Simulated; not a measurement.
How far is this TiH2 from the hull?

Theory: DFT PBE, scalar-relativistic, plane waves, PAW. All cells share a 420 eV cutoff and Γ-centred k meshes spaced at most about 0.3 Å⁻¹ (about 0.25 or finer for metals, 2π included). No spin polarisation.

Formation energies are uncorrected and refer to the elements' standard structures at the same level (H₂ as a molecule).

These are static total energies at zero pressure. With hydrogen, zero-point motion can shift formation energies by some tens of meV/atom.

The competitors are the elements and 7 reference phases of this chemical system (from databases or known types: Ti2H, Ti2H3, Ti4H3, Ti4H5, Ti4H7, TiH, TiH2), relaxed at the same level; other known phases may be missing.

The candidate was reached from: random cell.

```yaml
crystal:
  lattice:
    - [2.94461, 0.00000, 0.00000]
    - [-1.47230, 2.55011, 0.00000]
    - [0.00000, 0.00000, 3.33323]
  atoms:
    - { symbol: Ti, position: [0.00000, 0.00000, 0.50000] }
    - { symbol: H, position: [0.66667, 0.33333, 0.00000] }
    - { symbol: H, position: [0.00000, 0.00000, 0.00000] }
```

Task: Is it stable, and against what?

Result: Not the lowest form: another structure of the same formula lies lower. Its formation energy is 0.355 eV/atom. The lowest competing phase at this composition is this:

| phase | space group | source | share of atoms | ΔE_f (eV/atom) |
| --- | --- | --- | --- | --- |
| TiH2 | I4/mmm (No. 139) | Materials Project | 1.0000 | -0.494 |

The candidate lies 0.85 eV/atom above this phase. The candidate matches no cell in the subsets of the Crystallography Open Database and the Materials Project at hand. The margin is far too high for a likely synthesis.
